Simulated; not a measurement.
BeSe:
```
CELL_PARAMETERS angstrom
      0.00000     2.56430     2.56430
      2.56430     0.00000     2.56430
      2.56430     2.56430     0.00000
ATOMIC_POSITIONS crystal
  Be 0.00000 0.00000 0.00000
  Se 0.75000 0.75000 0.75000
```

Relaxed with PBEsol. Special points in fractions of this cell's reciprocal vectors: Γ (0.000, 0.000, 0.000); X (0.500, 0.000, 0.500); U (0.625, 0.250, 0.625); K (0.375, 0.375, 0.750); L (0.500, 0.500, 0.500); W (0.500, 0.250, 0.750).

**Question.** List the band energies nearest the valence-band maximum at these points for PBEsol (plane waves, PAW).

**Answer.** In eV from the valence-band maximum; about four levels below and three above (degenerate sets whole), none deeper than 8.9 eV; points with the same levels are listed once.

```
k              below                  above
-  -----------------  ---------------------
Γ     0.00 0.00 0.00    4.29 4.99 4.99 4.99
X  -5.15 -2.70 -2.70  2.47 4.13 11.77 11.77
U  -4.71 -4.11 -2.26         3.63 6.77 9.73
L  -5.81 -1.09 -1.09         4.29 5.93 5.93
W  -4.45 -3.89 -3.37         6.03 7.10 7.30
```

Space group F-43m (zinc blende). The PBEsol relaxation kept the symmetry of its start. Scalar-relativistic: spin–orbit coupling is off unless named, which matters more the heavier the elements.

Potentials: the earlier of the program's two PAW sets. The files were generated under PBE; for other functionals the program regenerates the frozen cores, and for LDA and PBEsol the local potential too.
